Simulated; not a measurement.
LaTiO₂F:
```xyz
5
Lattice="3.9682 0.0000 0.0000 0.0000 3.9682 0.0000 0.0000 0.0000 3.9385" Properties=species:S:1:pos:R:3 pbc="T T T"
La     1.9841     1.9841     1.9692
Ti     0.0000     0.0000     0.0000
O      1.9841     0.0000     0.0000
O      0.0000     1.9841     0.0000
F      0.0000     0.0000     1.9692
```

Relaxed with PBEsol. Special points in fractions of this cell's reciprocal vectors: Γ (0.000, 0.000, 0.000); X (0.000, 0.500, 0.000); M (0.500, 0.500, 0.000); Z (0.000, 0.000, 0.500); R (0.000, 0.500, 0.500); A (0.500, 0.500, 0.500).

Problem. List the band energies nearest the Fermi level at these points for the unnamed program at the PBEsol with spin–orbit coupling level (PAW).

Solution. In eV from the Fermi level; about four levels below and three above (degenerate sets whole), none deeper than 8.9 eV; … stands for higher levels left out; points with the same levels are listed once.

| k | below | above |
|---|---|---|
| Γ | -1.00 -1.00 -1.00 -1.00 -0.79 -0.79 | 0.94 0.94 … |
| X | -5.21 -5.21 -0.83 -0.83 | 0.62 0.62 0.66 0.66 |
| M | -6.91 -6.91 -6.91 -6.91 -4.15 -4.15 | 0.62 0.62 0.66 0.66 |
| Z | -4.52 -4.52 -0.69 -0.69 | 0.31 0.31 0.33 0.33 |
| R | -5.41 -5.41 -5.21 -5.21 | 0.17 0.17 0.68 0.68 |
| A | -5.40 -5.40 -4.09 -4.09 | 0.15 0.15 0.71 0.71 |

Space group P4/mmm. The start of the workflow was typed in or built on a structure type; neither database checked (COD, Materials Project) lists it. Whether it is the stable phase at ambient conditions was not checked. The PBEsol relaxation kept the symmetry of its start. At this level the phase is dynamically unstable (imaginary phonons). The workflow began spin-polarised and lost its moments. The cell computed holds one magnetic atom, so no antiferromagnetic order was within reach. The compound may be a true metal, but semilocal functionals without U, or a wrong spin order, can also close a gap.

Potentials: the earlier of the program's two PAW sets. The files were generated under PBE; for other functionals the program regenerates the frozen cores, and for LDA and PBEsol the local potential too.
